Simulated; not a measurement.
**Question.** Na (hcp (Mg type), space group No. 194) is relaxed with PBEsol (plane waves, PAW). What lattice parameters of the conventional cell result?

**Answer.** a = 3.700 Å, c = 6.136 Å.

Space group P6_3/mmc (hcp (Mg type)). The first step of the workflow began from a Materials Project structure, measured or hypothetical; the Crystallography Open Database files this formula in space group No. 194, but the cells were not matched. It is not the phase usual at ambient conditions (space group No. 229). The cell was relaxed with PBEsol under the symmetry of its start; whether a distortion lowers the energy is not shown. Axis ratios of metals converge slowly with the k-mesh, so a and c are less sure than the volume.

Potentials: the earlier of the program's two PAW sets. The files were generated under PBE; for other functionals the program regenerates the frozen cores, and for LDA and PBEsol the local potential too.
